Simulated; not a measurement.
LiTaO₃ (LiNbO3 type, space group R3c)

```xyz
10
Lattice="2.5683 1.4828 4.6003 -2.5683 1.4828 4.6003 0.0000 -2.9656 4.6003" Properties=species:S:1:pos:R:3 pbc="T T T"
Li     0.0000     0.0000     9.7272
Li     0.0000     0.0000     2.8268
Ta     0.0000     0.0000    13.6334
Ta     0.0000     0.0000     6.7329
O     -0.6404     1.4369     8.0829
O      1.5646    -0.1638     8.0829
O     -0.9242    -1.2731     8.0829
O      1.0037     1.3190     5.7827
O      0.6404    -1.5287     5.7827
O     -1.6442     0.2097     5.7827
```

E(V) scan at fixed shape, V₀ the volume above. The atoms relax within the cell's symmetry.

These are r2SCAN (plane waves to 500 eV, PAW, scalar-relativistic) values and carry that method's errors. k mesh 8×8×8 (Γ-centred), Fermi-Dirac smearing 0.05 eV. E stands for the smeared free energy. Compression counts positive. LiTaO3 is run without spin polarisation. LiTaO3 was relaxed with its symmetry unable to fall. Spin-orbit coupling is left out, though Ta is heavy. The zero of ΔE is the relaxed starting cell.

Predict the ΔE (meV/atom) and P (GPa) at V/V₀ = 0.840, 0.872, 0.904, 0.936, 1.096.


| V/V₀ | ΔE (meV/atom) | P (GPa) |
|---|---|---|
| 0.840 | 151.5 | 32.8 |
| 0.872 | 91.7 | 24.3 |
| 0.904 | 48.8 | 16.8 |
| 0.936 | 20.5 | 10.3 |
| 1.096 | 32.8 | -9.1 |

(A scan under strain: stresses follow from slopes of the energy per volume, elastic moduli from its curvatures.)
